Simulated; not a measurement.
SbTeI:
```cif
data_I4Sb4Te4
_chemical_formula_sum 'Sb4 Te4 I4'
_space_group_name_H-M_alt 'C2/m'
_space_group_IT_number 12
_space_group_name_Hall '-C 2y'
_cell_length_a 14.87042
_cell_length_b 4.30305
_cell_length_c 9.81733
_cell_angle_alpha 90.000
_cell_angle_beta 130.617
_cell_angle_gamma 90.000
loop_
_atom_site_label
_atom_site_type_symbol
_atom_site_symmetry_multiplicity
_atom_site_Wyckoff_symbol
_atom_site_fract_x
_atom_site_fract_y
_atom_site_fract_z
_atom_site_occupancy
Sb1 Sb 4 i 0.13018 0.00000 0.50318 1
Te1 Te 4 i 0.18691 0.00000 0.27506 1
I1 I 4 i 0.43003 0.00000 0.22455 1
```
(The calculation used a cell of 6 atoms; values per cell refer to that cell.)

Relaxed with DFT-PBE with PAW potentials. Indices refer to the conventional cell of C2/m, a = 14.870 Å, b = 4.303 Å, c = 9.817 Å, α = γ = 90.00°, β = 130.62°.

Q: Simulate the powder diffraction pattern (Fe Kα, λ = 1.93735 Å; lines above 1 %) up to 2θ = 90°.

A: Simulated powder pattern, Fe Kα, λ = 1.93735 Å (kinematic, ideal powder, no thermal factors, no anomalous dispersion; the 30 strongest lines at most, above 1 %, up to 2θ = 90°):

| 2θ (°) | d (Å) | I/Imax (%) | hkl |
|---|---|---|---|
| 14.94 | 7.452 | 73 | (001) |
| 28.46 | 3.941 | 6.9 | (-1 1 1) |
| 30.14 | 3.726 | 13 | (002) |
| 30.51 | 3.682 | 9.0 | (-4 0 2) |
| 32.14 | 3.499 | 13 | (-4 0 1) |
| 34.81 | 3.239 | 100 | (111) |
| 34.97 | 3.224 | 43 | (-3 1 1) |
| 36.02 | 3.133 | 76 | (-4 0 3) |
| 36.21 | 3.117 | 21 | (-1 1 2) |
| 36.37 | 3.104 | 12 | (-3 1 2) |
| 40.00 | 2.832 | 53 | (310) |
| 40.15 | 2.822 | 9.8 | (400) |
| 46.32 | 2.463 | 16 | (112) |
| 46.49 | 2.454 | 6.9 | (-4 0 4)+(-6 0 3) |
| 46.71 | 2.444 | 25 | (-5 1 2) |
| 48.17 | 2.374 | 15 | (-1 1 3) |
| 50.07 | 2.289 | 6.9 | (-5 1 1) |
| 52.10 | 2.206 | 29 | (401) |
| 53.52 | 2.152 | 28 | (020) |
| 54.97 | 2.099 | 35 | (-3 1 4) |
| 61.13 | 1.905 | 23 | (-7 1 3) |
| 62.66 | 1.863 | 13 | (004) |
| 63.28 | 1.846 | 13 | (-7 1 4) |
| 66.21 | 1.774 | 27 | (-4 2 3) |
| 67.24 | 1.750 | 14 | (-8 0 2) |
| 69.09 | 1.708 | 7.6 | (-3 1 5) |
| 77.94 | 1.540 | 19 | (421) |
| 83.99 | 1.448 | 10 | (512) |
| 86.91 | 1.408 | 12 | (024) |
| 89.41 | 1.377 | 8.0 | (131) |

The first step of the workflow began from a Materials Project structure, measured or hypothetical; the Crystallography Open Database files this formula in space group No. 12, but the cells were not matched. Whether it is the stable phase at ambient conditions was not checked. The cell was relaxed with PBE under the symmetry of its start; its stability against distortions is not shown here. A crystal of weakly bound chains computed without a dispersion correction: the cell and the soft elastic constants depend strongly on that. Spin–orbit coupling is left out wherever it is not named.

Potentials: the later of the program's two PAW sets.
